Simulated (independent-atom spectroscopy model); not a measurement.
# Mg₁₆Al₁₂Ag: ion backscattering

Material: Mg₁₆Al₁₂Ag, density 2.363 g/cm³ (from a DFT-relaxed cell). Calculated for a thin film: kinematic factor at the mean atomic weight, Rutherford cross section in the laboratory frame with L'Ecuyer screening, area = atoms × cross section. Energy loss, isotope splitting and nuclear resonances are left out, resolution is ideal, and atoms about as light as the ion give no peak.

Conditions: 1 MeV ⁴He ions, scattering angle 160°.

```csv
energy (keV),assignment,relative intensity,kinematic factor,cross section (b/sr)
525,Mg,100.0,0.5247,0.751
560,Al,88.9,0.5600,0.890
866,Ag,99.3,0.8659,11.9
```

Task: How do the shares of the listed intensity compare with the atomic fractions?

Result: Mg: 34.7 % of the intensity, 55.2 % of the atoms; Ag: 34.5 % of the intensity, 3.4 % of the atoms; Al: 30.8 % of the intensity, 41.4 % of the atoms. The Rutherford cross section grows roughly as Z².
